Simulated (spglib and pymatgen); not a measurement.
# CoGe: one structure

Space group C2/m (No. 12); a = 11.626 Å, b = 3.710 Å, c = 4.872 Å, α = γ = 90.00°, β = 99.50°

```tsv
atom	site	symmetry	x	y	z
Co	2a	2/m	0.0000	0.0000	0.0000
Co	2c	2/m	0.5000	0.5000	0.5000
Co	4i	m	0.1956	0.0000	0.3254
Ge	4i	m	0.3163	0.5000	0.1817
Ge	4i	m	0.0698	0.5000	0.2824
```

Task: Which reflections appear in the electron diffraction pattern down [001]?

Result: one of each Friedel pair, out to 0.70 1/Å (kinematic intensities, thin crystal, no double diffraction; above 0.5 % of the strongest):

| hkl | g (1/Å) | d (Å) | I (%) |
|---|---|---|---|
| 200 | 0.174 | 5.733 | 0.9 |
| 110 | 0.283 | 3.530 | 9.9 |
| 1 -1 0 | 0.283 | 3.530 | 9.9 |
| 400 | 0.349 | 2.867 | 9.7 |
| 310 | 0.376 | 2.662 | 15 |
| 3 -1 0 | 0.376 | 2.662 | 15 |
| 510 | 0.513 | 1.951 | 81 |
| 5 -1 0 | 0.513 | 1.951 | 81 |
| 600 | 0.523 | 1.911 | 12 |
| 020 | 0.539 | 1.855 | 100 |
| 420 | 0.642 | 1.557 | 3.4 |
| 4 -2 0 | 0.642 | 1.557 | 3.4 |
| 710 | 0.667 | 1.499 | 5.0 |
| 7 -1 0 | 0.667 | 1.499 | 5.0 |
| 800 | 0.698 | 1.433 | 13 |

The structure is the DFT-relaxed one (GGA, GGA+U or r2SCAN) of Materials Project entry mp-21237. (spglib and pymatgen; tolerance 0.01 Å.)
